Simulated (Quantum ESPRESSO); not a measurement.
```cif
data_Cd2SeTe
_chemical_formula_sum 'Se1 Cd2 Te1'
_space_group_name_H-M_alt 'P 1'
_space_group_IT_number 1
_cell_length_a 4.45345
_cell_length_b 4.45345
_cell_length_c 6.26273
_cell_angle_alpha 90.000
_cell_angle_beta 90.000
_cell_angle_gamma 90.000
loop_
_space_group_symop_operation_xyz
  'x, y, z'
loop_
_atom_site_label
_atom_site_type_symbol
_atom_site_fract_x
_atom_site_fract_y
_atom_site_fract_z
_atom_site_occupancy
Se1 Se 0.50000 0.50000 0.00000 1
Cd1 Cd 0.50000 0.00000 0.76741 1
Cd2 Cd 0.00000 0.50000 0.23259 1
Te1 Te 0.00000 0.00000 0.50000 1
```

Cell and atoms were relaxed with PBEsol from Materials Project entry mp-1226952, within its symmetry.

Task: What does PBE (stringent potentials; pw.x of Quantum ESPRESSO, ONCV potentials, no spin-orbit coupling) give for the electronic structure near the Fermi level?

Result: The PBE gap is direct, 0.52 eV at Γ. Spin-orbit coupling is left out, which matters for elements this heavy: edges can move by tenths of an eV.

The structure is a Materials Project entry; no match was found in the copy of COD used, and its stability was not checked.
